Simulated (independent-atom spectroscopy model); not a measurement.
# Simulated characterisation of NdCo₂Si₂

Density 6.802 g/cm³ (from a cell in the Crystallography Open Database); formula mass 318 g/mol; mass fractions Nd 45.3 %, Co 37.0 %, Si 17.6 %.

**Neutron scattering length density.** Calculated from tabulated bound coherent scattering lengths (real part) and cross sections, with absorption scaled as 1/v; nuclear scattering only.

Wavelength 2.36 Å.

| Item | Value |
| --- | --- |
| Scattering length density | 2.70 × 10⁻⁶ Å⁻² |
| Critical q | 0.0116 Å⁻¹ |
| Absorption coefficient | 2.11 cm⁻¹ |
| Incoherent coefficient | 0.242 cm⁻¹ |
| N × coherent cross section (no crystal structure) | 0.171 cm⁻¹ |
| 1/e length, absorption and incoherent | 4.24 mm |
| X-ray scattering length density at Cu Kα (rₑNΣf₁, Henke) | 48.8 × 10⁻⁶ Å⁻² |

**Ion backscattering.** Simulated ion backscattering from a thin film (Rutherford cross sections with L'Ecuyer screening, mean atomic weights, no energy loss or resonances); ideal resolution, and atoms about as light as the ion give no peak.

Conditions: 2 MeV ⁴He ions, scattering angle 170°.

```tsv
energy (keV)	assignment	relative intensity	kinematic factor	cross section (b/sr)
1131	Si	10.6	0.5657	0.247
1527	Co	40.5	0.7634	0.947
1791	Nd	100.0	0.8957	4.67
```
